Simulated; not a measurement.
**CuAu-type PaPb**

The computed numbers are results of r²SCAN, scalar-relativistic (collinear spin) in a plane-wave PAW code at 500 eV, 10×10×4 k-mesh, Gaussian smearing of 0.05 eV. The datasets are the program's generated set soft_2.

```yaml
crystal:
  lattice:
    - [3.58136, 0.00000, 0.00000]
    - [0.00000, 3.58136, 0.00000]
    - [0.00000, 0.00000, 8.97404]
  atoms:
    - { symbol: Pa, position: [0.00000, 0.00000, 0.00000] }
    - { symbol: Pb, position: [0.50000, 0.50000, 0.25000] }
    - { symbol: Pa, position: [0.00000, 0.00000, 0.50000] }
    - { symbol: Pb, position: [0.50000, 0.50000, 0.75000] }
```

The start was a prototype's sites filled with these elements, not a measured cell.

Magnetic state: antiferromagnetic, site spin moments Pa 1.67, -1.67 μB.

Cell and atoms are those of this level's equilibrium.

Path: Γ–X–M–Γ–Z–R–A–Z | X–R | M–A, with Γ = (0.000, 0.000, 0.000), X = (0.000, 0.500, 0.000), M = (0.500, 0.500, 0.000), Z = (0.000, 0.000, 1.000), R = (0.000, 0.500, 1.000), A = (0.500, 0.500, 1.000) in reciprocal vectors of the calculation's cell.

The run's cell is 2 times the crystal's primitive cell, to hold the magnetic order, so the bands are folded: in its zone Γ = Z, X = R, M = A, which the primitive cell's zone keeps apart.

Problem. Is it a metal or an insulator, and if it has a gap, where are the band edges on this path?

Solution. A metal: bands cross the Fermi level.

Bands as a text map, energy in eV from the Fermi level (dashes), each leg drawn with the same width, + spin up, o spin down, # both:
```
  3.71 | ## #####       ### #        ## #####       ### # ##  #  ## #    # 
  3.43 |  ## # ###        ### #    #  ## # ###        ### #### ####        
  3.14 |    # #    #     ###   #  #     # #    #     ###              ##   
  2.86 |   #########     #      ##     #########     #    #########  #  #  
  2.57 |### #### # #    ############### #### # #    #########   ###  #  #  
  2.29 |####   ## ######## #############   ## ######## ##### # # ##########
  2.00 |###################################################################
  1.71 |################ ########################### ######################
  1.43 | ####################        #################### ##     ##########
  1.14 |###########   #   #####################   #   #####################
  0.86 |############################################################      #
  0.57 |##########      # # ## #### ##########      # # ###########   ##   
  0.29 |#########    # #   ##################    # #   ############  #  #  
  0.00 |-#-------#-#####--###---##---#-------#-#####--###----------########
 -0.29 |  #  ######### ##      #  #   #  ######### ##     #########        
 -0.57 |# # #     #  ##  ### ##    ## # #     #  ##  ### #         #      #
 -0.86 | # #      #    # # ##        # #      #    # # ##           #    # 
 -1.14 |  ## ### #  #   ####          ## ### #  #   ####  #       #        
 -1.43 | ####   #  #     ## #        ####   #  #     ## #  #######   #  #  
 -1.71 |#   #   # ###   # ## #      #   #   # ###   # ## # ## # ##         
 -2.00 |  ## # # #   #### #   #    #  ## # # #   #### #   #  # #  ##  ##  #
 -2.29 |##   ####    #      ##########   ####    #      #####   ### #    # 
 -2.57 |    # ### #    # #     #  #     # ### #    # #    #       #  #  #  
 -2.86 |     #   #  #   ##               #   #  #   ##     #     #    ##   
 -3.14 |          ##   ##       ##            ##   ##       #   #          
 -3.43 |           ###  # #                    ###  # #              ####  
 -3.71 |    #       ## #                #       ## #         # #    ##  ## 
 -4.00 |     #    #   #                  #    #   #           #    #      #
        Γ      X      M      Γ      Z      R      A      ZX       RM      A
```

These numbers lack spin–orbit coupling. The run wasn't fully tested for a lower electronic state. The program found that the saved state from which it went on wasn't the lowest. Site moments are of spin, integrated over atomic spheres.

Time and hardware: the run behind this (4 atoms in its input, 2 SCF iterations) took 2.7 min (wall time) on 2 threads (processor not recorded). The program was a development build.
